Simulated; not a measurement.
MoSe₂ (2H-MoS2 type, space group P6_3/mmc)

```yaml
crystal:
  lattice:
    - [3.30541, 0.00000, 0.00000]
    - [-1.65270, 2.86257, 0.00000]
    - [0.00000, 0.00000, 13.09573]
  atoms:
    - { symbol: Mo, position: [0.33333, 0.66667, 0.25000] }
    - { symbol: Mo, position: [0.66667, 0.33333, 0.75000] }
    - { symbol: Se, position: [0.33333, 0.66667, 0.62344] }
    - { symbol: Se, position: [0.66667, 0.33333, 0.12344] }
    - { symbol: Se, position: [0.66667, 0.33333, 0.37656] }
    - { symbol: Se, position: [0.33333, 0.66667, 0.87656] }
```

Equation-of-state scan: isotropic scaling of the cell above, V₀ being its volume. The atoms relax within the cell's symmetry.

These are r2SCAN+rVV10 (plane waves to 500 eV, PAW, scalar-relativistic) values and carry that method's errors. k mesh 11×11×3 (Γ-centred), Fermi-Dirac smearing 0.05 eV. The energy includes the smearing's −TS. MoSe2 is run without spin polarisation. MoSe2 was relaxed with its symmetry unable to fall. ΔE is measured from the relaxed starting cell.

```json
[
 {"V (Å³/atom)": "19.413", "ΔE (meV/atom)": "15.9"},
 {"V (Å³/atom)": "19.723", "ΔE (meV/atom)": "8.7"},
 {"V (Å³/atom)": "20.032", "ΔE (meV/atom)": "3.7"},
 {"V (Å³/atom)": "20.342", "ΔE (meV/atom)": "0.9"},
 {"V (Å³/atom)": "20.652", "ΔE (meV/atom)": "0.0"},
 {"V (Å³/atom)": "20.962", "ΔE (meV/atom)": "0.9"},
 {"V (Å³/atom)": "21.271", "ΔE (meV/atom)": "___"},
 {"V (Å³/atom)": "21.581", "ΔE (meV/atom)": "7.5"},
 {"V (Å³/atom)": "21.891", "ΔE (meV/atom)": "___"}
]
```

Problem. Fill in the missing entries.

Solution. 
- 21.271, ΔE (meV/atom): 3.4
- 21.891, ΔE (meV/atom): 12.9

(A scan under strain: stresses follow from slopes of the energy per volume, elastic moduli from its curvatures.)
